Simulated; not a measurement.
Ti2NS2:
```xyz
5
Lattice="3.1809 0.0000 0.0000 -1.5905 2.7548 0.0000 0.0000 0.0000 37.0000" Properties=species:S:1:pos:R:3 pbc="T T F"
S      0.0000     1.8365    15.7882
Ti     1.5905     0.9183    17.3270
N      0.0000     0.0000    18.5000
Ti     0.0000     1.8365    19.6730
S      1.5905     0.9183    21.2118
```
The layer is periodic in x and y and isolated along z.

Relaxed with PBE.

### Question
All from plane-wave PAW PBE, unless another level is named. Give the electronic character.

### Answer
metallic.

### Question
Next, the work function?

### Answer
5.79 eV.

Space group P-3m1 (M2XT2 MXene (fcc sites)-type). The layer was typed in or built on a layer type; whether it exists free-standing was not checked. Symmetry was held in the PBE relaxation; its stability against distortions is not shown here. The workflow began spin-polarised and lost its moments.

Potentials: the later of the program's two PAW sets.
